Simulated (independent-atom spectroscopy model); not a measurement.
# X-ray reflectivity of Ga₂O₃ / SiC

Model calculation of the specular X-ray reflectivity by Parratt recursion with Névot-Croce roughness and Henke factors; no beam divergence or background; θ is the grazing angle of incidence, not 2θ. Photon energy 10000 eV; layers from the top.

```
layer  density (g/cm³)  thickness (nm)  roughness of its top (nm)
Ga₂O₃             5.11            2.64                       0.45
  SiC             3.21       substrate                        0.4
```

| θ (°) | log₁₀ R |
| --- | --- |
| 0.1 | -0.01 |
| 0.15 | -0.01 |
| 0.2 | -0.03 |
| 0.25 | -0.94 |
| 0.3 | -1.37 |
| 0.35 | -1.66 |
| 0.4 | -1.89 |
| 0.45 | -2.09 |
| 0.5 | -2.27 |
| 0.55 | -2.43 |
| 0.6 | -2.59 |
| 0.65 | -2.74 |
| 0.7 | -2.89 |
| 0.75 | -3.04 |
| 0.8 | -3.19 |
| 0.85 | -3.34 |
| 0.9 | -3.50 |
| 0.95 | -3.66 |
| 1 | -3.82 |
| 1.05 | -3.99 |
| 1.1 | -4.16 |
| 1.15 | -4.33 |
| 1.2 | -4.51 |
| 1.25 | -4.67 |
| 1.3 | -4.83 |
| 1.35 | -4.96 |
| 1.4 | -5.06 |
| 1.45 | -5.13 |
| 1.5 | -5.18 |
| 1.55 | -5.22 |
| 1.6 | -5.25 |
| 1.65 | -5.28 |
| 1.7 | -5.31 |
| 1.75 | -5.36 |
| 1.8 | -5.40 |
| 1.85 | -5.46 |
| 1.9 | -5.53 |
| 1.95 | -5.61 |
| 2 | -5.69 |
| 2.05 | -5.78 |
| 2.1 | -5.89 |
| 2.15 | -6.00 |
| 2.2 | -6.12 |
| 2.25 | -6.26 |
| 2.3 | -6.40 |
| 2.35 | -6.56 |
| 2.4 | -6.73 |
| 2.45 | -6.91 |
| 2.5 | -7.11 |
| 2.55 | -7.31 |

The reflectivity stays below one half from 0.25° on. Away from its ends the grid shows no minima deeper than 0.02 in log₁₀ R, and log₁₀ R is -7.3 at 2.55°.
